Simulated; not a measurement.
How the vibrations of ZrPt$_{3}$ change with volume

Level of theory: DFT LDA, scalar-relativistic, plane waves, PAW. Cutoff 420 eV, 10×10×10 k-points (Γ-centred), Fermi-Dirac smearing of 0.15 eV. No spin polarisation. Phonons by linear response, acoustic sum rule imposed.

The cell, relaxed at this level:
```
Zr Pt
1.0
     3.97168    0.00000    0.00000
     0.00000    3.97168    0.00000
     0.00000    0.00000    3.97168
Zr Pt
1 3
Direct
  0.00000 0.00000 0.00000
  0.00000 0.50000 0.50000
  0.50000 0.00000 0.50000
  0.50000 0.50000 0.00000
```

In a metal, frequencies depend on the k mesh and the smearing, soft modes most. Spin–orbit coupling is left out, which can shift energies with elements as heavy as these.

Cells at 0.98 and 1.02 times the equilibrium volume were relaxed in shape and atoms as far as symmetry leaves them free; γ = −d ln ν / d ln V, modes matched by rank.

Problem. Give the optical frequencies at Γ (cm⁻¹) at the three volumes and the mode Grüneisen parameters.

Solution.
```tsv
0.98 V	V	1.02 V	γ	degeneracy
126	119	113	2.65	3
151	144	137	2.46	3
193	182	171	3.05	3
```

Problem. What pressures hold the two strained cells, and what bulk modulus follows?

Solution. 5.63 GPa at 0.98 V and -5.00 GPa at 1.02 V, so B = −dP/d ln V ≈ 266 GPa.

Wall times, where recorded: LDA single point (2 runs, 4 atoms), 5.3 s each; LDA cell relaxation (4 atoms), 24 s; LDA phonon run (3 runs), 3.2 to 3.3 min each. They ran on one thread of Arm Neoverse V2. Each time covers all that its run computed. The hosts were shared, so the times are rough. The program was a development build.
